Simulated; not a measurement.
With the unnamed program at the PBE level (PAW), Ge in the cubic phase (Fd-3m; Ge on 32e) relaxes to a = 12.916 Å.

Electronic character: metallic (no gap). Gap from PBE with spin–orbit coupling: none (metallic).

An equation-of-state fit gives a bulk modulus of 125 kbar.

The start of the workflow was typed in or built on a structure type. Its sites differ from those of the usual phase in this space group: another stacking or structure type. The PBE relaxation kept the symmetry of its start; whether a distortion lowers the energy is not shown. The volume moved by 55 % from the start of the relaxation. Spin–orbit coupling is left out wherever it is not named.

Potentials: the later of the program's two PAW sets.
